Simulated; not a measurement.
A sheet of B (α boron sheet, P6/mmm in the vacuum cell, 8 atoms) under equal strain ε along x and y, atoms relaxed, DFT-r²SCAN+D4 with PAW potentials. Strained cells keep size and symmetry, so buckling is not allowed; words on stability below refer to the unstrained layer.

```json
[
 {"ε (%)": "-4", "tension xx (N/m)": "-13.41"},
 {"ε (%)": "-2", "tension xx (N/m)": "?"},
 {"ε (%)": "0", "tension xx (N/m)": "0.01"},
 {"ε (%)": "2", "tension xx (N/m)": "5.03"},
 {"ε (%)": "4", "tension xx (N/m)": "9.14"}
]
```

Q: Fit the shown tensions and predict the withheld one.

A: A parabola gives σ = -0.03 + 281.6ε + (-1322)ε² N/m, whose slope estimates C11 + C12. At ε = -0.02 that is -6.19 N/m. The run itself gave -6.08 N/m.

The layer was typed in or built on a layer type; whether it exists free-standing was not checked. It is flat by the symmetry kept. The cell was relaxed with r²SCAN+D4 under the symmetry of its start. At this level the flat layer is dynamically unstable (imaginary phonons).

Potentials: the later of the program's two PAW sets.
